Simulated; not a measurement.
TiO2:
```cif
data_O8Ti4
_chemical_formula_sum 'Ti4 O8'
_space_group_name_H-M_alt 'P 1'
_space_group_IT_number 1
_cell_length_a 5.84074
_cell_length_b 3.71964
_cell_length_c 9.04329
_cell_angle_alpha 90.000
_cell_angle_beta 90.000
_cell_angle_gamma 90.000
loop_
_space_group_symop_operation_xyz
  'x, y, z'
loop_
_atom_site_label
_atom_site_type_symbol
_atom_site_fract_x
_atom_site_fract_y
_atom_site_fract_z
_atom_site_occupancy
Ti1 Ti 0.50780 0.25000 0.86441 1
Ti2 Ti 0.49220 0.75000 0.13559 1
Ti3 Ti 0.99220 0.75000 0.36441 1
Ti4 Ti 0.00780 0.25000 0.63559 1
O1 O 0.46394 0.75000 0.91699 1
O2 O 0.53606 0.25000 0.08301 1
O3 O 0.03606 0.25000 0.41699 1
O4 O 0.96394 0.75000 0.58301 1
O5 O 0.77735 0.25000 0.77534 1
O6 O 0.22265 0.75000 0.22466 1
O7 O 0.72265 0.75000 0.27534 1
O8 O 0.27735 0.25000 0.72466 1
```

This is the r²SCAN-relaxed structure.

**Question.** All from the unnamed program at the r²SCAN level (PAW), unless another level is named. Estimate the hole effective mass.

**Answer.** 1.6, 2.6, 9.9 mₑ (principal values).

**Question.** And the electron effective mass?

**Answer.** 1.3, 2.0, 13 mₑ (principal values).

**Question.** Next, the band gap?

**Answer.** 3.56 eV (indirect).

**Question.** Give the smallest direct gap on the standard path.

**Answer.** 3.75 eV.

**Question.** And the conduction-band minimum?

**Answer.** at Γ.

Space group Pnma. The first step of the workflow began from a Materials Project structure, measured or hypothetical; the Crystallography Open Database files this formula in space group No. 62, but the cells were not matched. It is not the phase usual at ambient conditions (space group No. 61, 136, 141). The cell was relaxed with r²SCAN under the symmetry of its start; its stability against distortions is not shown here. No spin polarisation was allowed.

Potentials: the later of the program's two PAW sets.
